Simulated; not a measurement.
TeO₂ (fluorite, Fm-3m), the unnamed program at the PBE level (PAW), all energies at zero smearing, with the estimated change up to a 700 eV cutoff added, with one set of potentials and settings (totals compare only within such a set). Cell of 3 atoms (1 Te, 2 O): -8111.862 eV.

```tsv
element	reference phase	E (eV/atom)
Te	P3_221, 3 atoms in the cell	-6979.9590
O	C2/m, 4 atoms in the cell, spin-polarised	-565.0000
```

Formation energy per atom, worked out: (-8111.862 − 1×(-6979.9590) − 2×(-565.0000))/3 = -0.634 eV/atom (-61 kJ per mol of atoms), at 0 K, without zero-point energy or fitted corrections.

The cell is a constructed one: a structure type filled with these elements; neither database checked (COD, Materials Project) lists it. COD files the formula under space group No. 19, 61, 92, 136, so this cell is another polymorph or a model. Whether it is the stable phase at ambient conditions was not checked. Symmetry was held in the PBE relaxation; its stability against distortions is not shown here. The references are the lowest solids computed at this level, not always the standard phases (solids in place of the gases). Scalar-relativistic: spin–orbit coupling is off unless named, which matters more the heavier the elements.

Potentials: the later of the program's two PAW sets.
